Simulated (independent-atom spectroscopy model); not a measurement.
**Angle-resolved photoemission from 6.2 nm GaN on SiC**

Simulated: angle-resolved photoelectron peak ratio of a uniform film on a substrate, with effective attenuation lengths from TPP-2M inelastic mean free paths (nominal band gaps) corrected for elastic scattering by the single-scattering albedo, Dirac-Hartree-Slater cross sections, magic-angle geometry in the dipole approximation. Angles are from the surface normal. Film GaN (5.47 g/cm³) on SiC (3.21 g/cm³), photon energy 1486.7 eV, peaks Ga 2p3/2 (film) and C 1s (substrate).

Attenuation lengths: 0.748 nm for the film peak in the film, 1.93 nm for the substrate peak in the film and 2.32 nm in the substrate.

The ratio is R = R∞·[1 − exp(−d/(L_f cos θ))]/exp(−d/(L_s cos θ)), with L_f and L_s the first two lengths and R∞ = 5.655 the ratio of the bulk signals, which holds the third.

```tsv
emission angle (°)	film/substrate ratio
0	140
10	147
20	172
30	231
```
